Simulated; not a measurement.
EuHg2:
```
CELL_PARAMETERS angstrom
      5.00628     0.00000     0.00000
     -2.50314     4.33557     0.00000
      0.00000     0.00000     3.68582
ATOMIC_POSITIONS crystal
  Eu 0.00000 0.00000 0.00000
  Hg 0.33333 0.66667 0.50000
  Hg 0.66667 0.33333 0.50000
```
Starting moments (μB, in the order of the atoms Eu Hg Hg): 7.2 0.0 0.0.

Relaxed with r²SCAN. Special points in fractions of this cell's reciprocal vectors: Γ (0.000, 0.000, 0.000); M (0.500, 0.000, 0.000); K (0.333, 0.333, 0.000); A (0.000, 0.000, 0.500); L (0.500, 0.000, 0.500); H (0.333, 0.333, 0.500).

Q: List the band energies nearest the Fermi level at these points for r²SCAN in a plane-wave PAW code.

A: In eV from the Fermi level; about four levels below and three above (degenerate sets whole), none deeper than 8.9 eV; points with the same levels are listed once.

```tsv
k	below	above
Γ ↑	-0.42 -0.41 -0.38 -0.38	0.47 0.57 4.27 4.27
M ↑	-0.39 -0.38 -0.37 -0.03	0.10 2.33 2.83
K ↑	-0.41 -0.41 -0.38 -0.37	1.49 2.76 2.76
A ↑	-0.45 -0.40 -0.36 -0.36	1.53 1.53 1.89
L ↑	-0.36 -0.36 -0.36 -0.07	3.74 3.76 3.78
H ↑	-0.36 -0.25 -0.17 -0.17	3.49 3.84 3.84
Γ ↓	-7.14 -7.14 -0.05 -0.05 -0.05	1.69 4.34 4.94 4.94
M ↓	-7.03 -6.87 -5.47 -5.30	0.01 0.77 3.28
K ↓	-6.47 -5.10 -5.10 -2.36	2.52 3.55 3.55
A ↓	-7.22 -7.22 -6.81 -5.47 -2.61	1.89 2.34 2.34
L ↓	-3.12 -0.61 -0.10 -0.01	4.08 4.88 4.98
H ↓	-7.00 -7.00 -6.46 -4.30 -4.30	0.02 0.02 0.16
```

Space group P6/mmm. The workflow started from an entry of the Crystallography Open Database (COD). Its standing as an ambient phase is unchecked. The cell was relaxed with r²SCAN under the symmetry of its start; whether a distortion lowers the energy is not shown. The final state is ferromagnetic, the only order run, not a proven ground state. The cell computed holds one magnetic atom, so no antiferromagnetic order was within reach. The 4f shell is in the valence, and the state reached may lie above the lowest one. Other orbital occupations within this spin state were not tried. No Hubbard U is applied. Spin–orbit coupling is left out wherever it is not named.

Potentials: the later of the program's two PAW sets.
